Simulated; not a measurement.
An ordered 4-atom cell of Sr₂TeO on the rocksalt lattice (R-3m) (r2SCAN geometry), in the program:

```xyz
4
Lattice="2.0688 1.1944 7.0355 -2.0688 1.1944 7.0355 0.0000 -2.3889 7.0355" Properties=species:S:1:pos:R:3 pbc="T T T"
O     2.0688    1.1944    7.0355
Te    0.0000    0.0000   10.5532
Sr    0.0000    0.0000    5.6599
Sr    0.0000    0.0000   15.4464
```

G0W0@PBE with 392 empty bands, a screening cutoff of 140 eV and a 4×4×4 mesh (PAW, contour deformation) gives 2.140 eV over the mesh points, from a PBE gap of 1.068 eV; it sums over 413 bands with 373 plane waves in the screening and a wave cutoff of 420 eV. G0W0 values are finite-basis, finite-mesh values. Spin-unpolarised throughout. Whether this structure exists isn't addressed.

Q: Estimate the gap with starting point HSE06.

A: 2.567 eV (+0.427 eV), from a Kohn-Sham gap of 1.830 eV.

Q: Estimate the gap with potentials of the kind norm-conserving, with them a wave cutoff of 1240 eV.

A: 2.126 eV (-0.014 eV), from a Kohn-Sham gap of 1.069 eV.

Q: Another run gave a Kohn-Sham gap of 1.068 eV and a G0W0 gap of 2.141 eV, summing over 413 bands with 373 plane waves in the screening and a wave cutoff of 420 eV. What was changed?

A: Frequency model Godby-Needs pole. Only the quasiparticle gap differs.

Q: Estimate the gap with empty bands 169, screening cutoff 80 eV.

A: 1.992 eV (-0.148 eV), from a Kohn-Sham gap of 1.068 eV.

No spin-orbit coupling is included; it can move band edges with weight on the heavy atoms by tenths of an eV.

Cost: 5 timed runs behind this (inputs of 4 atoms) needed 50 s to 11 min of wall time each (median 3.5 min), on 2 threads of Intel Xeon 6975P-C (Granite Rapids). Launch command: `dft run input.yaml --threads 2 --pin off --max-ram 3686MiB --backend cpu --events-out ev --progress --plain --runs-dir out`. The hosts were shared, and the program was a development build.
